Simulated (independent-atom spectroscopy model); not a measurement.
X-ray reflectivity of Ga₂O₃ / Si

Simulated: specular X-ray reflectivity by Parratt recursion with Névot-Croce roughness and Henke factors; no beam divergence or background; θ is the grazing angle of incidence, not 2θ. Photon energy 8047.8 eV; layers from the top.

| layer | density (g/cm³) | thickness (nm) | roughness of its top (nm) |
| --- | --- | --- | --- |
| Ga₂O₃ | 5.05 | 2.39 | 0.4 |
| Si | 2.33 | substrate | 0.73 |

| θ (°) | log₁₀ R |
| --- | --- |
| 0.1 | -0.01 |
| 0.15 | -0.02 |
| 0.2 | -0.03 |
| 0.25 | -0.66 |
| 0.3 | -1.07 |
| 0.35 | -1.34 |
| 0.4 | -1.54 |
| 0.45 | -1.72 |
| 0.5 | -1.87 |
| 0.55 | -2.01 |
| 0.6 | -2.14 |
| 0.65 | -2.27 |
| 0.7 | -2.39 |
| 0.75 | -2.50 |
| 0.8 | -2.62 |
| 0.85 | -2.74 |
| 0.9 | -2.85 |
| 0.95 | -2.97 |
| 1 | -3.09 |
| 1.05 | -3.20 |
| 1.1 | -3.32 |
| 1.15 | -3.44 |
| 1.2 | -3.56 |
| 1.25 | -3.68 |
| 1.3 | -3.81 |
| 1.35 | -3.93 |
| 1.4 | -4.05 |
| 1.45 | -4.16 |
| 1.5 | -4.28 |
| 1.55 | -4.39 |
| 1.6 | -4.49 |
| 1.65 | -4.59 |
| 1.7 | -4.68 |
| 1.75 | -4.76 |
| 1.8 | -4.84 |
| 1.85 | -4.91 |
| 1.9 | -4.97 |
| 1.95 | -5.03 |
| 2 | -5.09 |
| 2.05 | -5.15 |
| 2.1 | -5.20 |
| 2.15 | -5.26 |
| 2.2 | -5.31 |
| 2.25 | -5.37 |
| 2.3 | -5.43 |
| 2.35 | -5.49 |
| 2.4 | -5.55 |
| 2.45 | -5.62 |
| 2.5 | -5.69 |
| 2.55 | -5.75 |
| 2.6 | -5.82 |
| 2.65 | -5.89 |
| 2.7 | -5.96 |
| 2.75 | -6.04 |
| 2.8 | -6.11 |
| 2.85 | -6.18 |
| 2.9 | -6.25 |
| 2.95 | -6.33 |
| 3 | -6.40 |
| 3.05 | -6.48 |

The reflectivity stays below one half from 0.25° on. Away from its ends the grid shows no minima deeper than 0.02 in log₁₀ R, and log₁₀ R is -6.5 at 3.05°.
